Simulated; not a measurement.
The relaxed structure here is a generated cell of NbN: the first start was made by a random draw of sites in a space group, and the end was not matched to a known phase here, so it may be hypothetical. Known forms of NbN include space group No. 225.

A relaxed structure of NbN. The numbers are results of PBE (plane waves to 420 eV, PAW, scalar-relativistic), not measurements.

```
CELL_PARAMETERS angstrom
      2.20087    -2.65066     0.00000
      2.20087     2.65066     0.00000
      0.00000     0.00000     5.38956
ATOMIC_POSITIONS crystal
  N  0.38404 0.61596 0.00000
  N  0.61596 0.38404 0.00000
  Nb 0.00000 0.00000 0.50000
  Nb 0.00000 0.00000 0.00000
```

Problem. Find the space group and the Wyckoff positions (tolerance 0.01 Å).

Solution. Space group Cmmm (No. 65); a = 4.4017 Å, b = 5.3013 Å, c = 5.3896 Å, α = 90.00°, β = 90.00°, γ = 90.00°

```csv
atom,site,symmetry,x,y,z
N,4i,m2m,0.0000,0.3840,0.0000
Nb,2d,mmm,0.5000,0.5000,0.5000
Nb,2a,mmm,0.0000,0.0000,0.0000
```

Problem. Give the shortest distances between elements (the closest pairs, up to four, under 3.6 Å).

Solution. N–N 1.23 Å; N–Nb 2.04 Å; Nb–Nb 2.69 Å.

The volume per atom is 15.72 Å³. The density is 5.65 g/cm³, the band gap is zero (metallic) and the density of states at the Fermi level is about 0.90 states/eV/atom (0.05 eV Fermi–Dirac broadening, 14×14×9 k-mesh).

The relaxed cell holds bonded N–N pairs (1.23 Å). No spin polarisation in the result.

The run could not lose the symmetry of its start, so the end can be a saddle point.
